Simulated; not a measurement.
TbGa₂:
```
CELL_PARAMETERS angstrom
      4.18640     0.00000     0.00000
     -2.09320     3.62553     0.00000
      0.00000     0.00000     4.15441
ATOMIC_POSITIONS crystal
  Tb 0.00000 0.00000 0.00000
  Ga 0.33333 0.66667 0.50000
  Ga 0.66667 0.33333 0.50000
```
The run started spin-polarised and ended ferromagnetic.

Relaxed with r²SCAN. Special points in fractions of this cell's reciprocal vectors: Γ (0.000, 0.000, 0.000); M (0.500, 0.000, 0.000); K (0.333, 0.333, 0.000); A (0.000, 0.000, 0.500); L (0.500, 0.000, 0.500); H (0.333, 0.333, 0.500).

### Question
List the band energies nearest the Fermi level at these points for DFT-r²SCAN with PAW potentials.

### Answer
In eV from the Fermi level; about four levels below and three above (degenerate sets whole), none deeper than 8.9 eV; points with the same levels are listed once.

```csv
k,below,above
Γ ↑,-0.98 -0.98 -0.39 -0.18,1.56 3.02 3.02
M ↑,-4.41 -1.35 -0.99 -0.87,2.55 3.63 3.72
K ↑,-5.63 -5.63 -4.49 -4.41,0.09 0.09 2.40 2.40
A ↑,-5.65 -5.65 -5.65 -4.84 -4.45,0.65 0.65 0.86 0.86
L ↑,-4.43 -2.43 -1.98 -1.57,2.33 4.06 4.08
H ↑,-4.42 -2.95 -1.48 -1.48,3.02 4.15 4.15
Γ ↓,-1.13 -0.78 -0.78 -0.32,0.24 0.40 0.40
M ↓,-1.46 -0.85 -0.57 -0.49,0.31 0.45 0.49
K ↓,-6.77 -6.77 -4.22 -0.84,0.11 0.11 0.46
A ↓,-4.51 -0.94 -0.13 -0.13,0.32 1.17 1.17
L ↓,-2.25 -1.60 -1.31 -0.85,0.39 0.44 0.45
H ↓,-2.71 -1.14 -1.14 -0.87,0.43 0.43 0.44
```

Space group P6/mmm. The workflow started from a Materials Project entry (that database holds measured and hypothetical structures alike); the Crystallography Open Database files this formula in space group No. 191, but the cells were not matched. Its standing as an ambient phase is unchecked. The cell keeps a stress of up to 0.2 GPa, and the two Ga atoms keep opposite forces of 0.014 eV/Å along c, which exact P6/mmm symmetry would forbid. Symmetry was held in the r²SCAN relaxation; its stability against distortions is not shown here. The final state is ferromagnetic, the only order run, not a proven ground state. The cell computed holds one magnetic atom, so no antiferromagnetic order was within reach. The 4f shell is in the valence, and the state reached may lie above the lowest one. Other orbital occupations within this spin state were not tried. No Hubbard U is applied. Scalar-relativistic: spin–orbit coupling is off unless named, which matters more the heavier the elements.

Potentials: the later of the program's two PAW sets.
